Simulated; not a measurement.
Data sheet: ScRhN2 (DFT)

ScRhN$_{2}$:
```xyz
4
Lattice="1.6399 0.9468 5.8486 -1.6399 0.9468 5.8486 0.0000 -1.8936 5.8486" Properties=species:S:1:pos:R:3 pbc="T T T"
Sc     0.0000     0.0000     8.7729
Rh     0.0000     0.0000     0.0000
N      0.0000     0.0000    15.7109
N      0.0000     0.0000     1.8349
```

Space group R-3m (No. 166); conventional cell a = b = 3.280 Å, c = 17.546 Å, α = β = 90.00°, γ = 120.00°.

Method: DFT-PBE with PAW potentials. Geometry: relaxed at this level of theory. Other levels are named where they apply.

### Cell and energy

```yaml
volume_per_atom: 13.62 Å³
density: 5.36 g/cm³
Formation energy from the elements (no fitted shifts): -23 kJ/mol of atoms
```

### Electronic structure

```yaml
electronic_character: metallic (no gap)
Density of states at the Fermi level: 1.0 states/eV per atom (mean over ±0.08 eV)
```

### Magnetism

```yaml
magnetic_order: non-magnetic (starting moments vanished)
```

The start of the workflow was typed in or built on a structure type; neither database checked (COD, Materials Project) lists it. Whether it is the stable phase at ambient conditions was not checked. The PBE relaxation kept the symmetry of its start; whether a distortion lowers the energy is not shown. The workflow began spin-polarised and lost its moments. The references are the lowest solids computed at this level, not always the standard phases (solids in place of the gases). Spin–orbit coupling is left out wherever it is not named.

Potentials: the earlier of the program's two PAW sets.
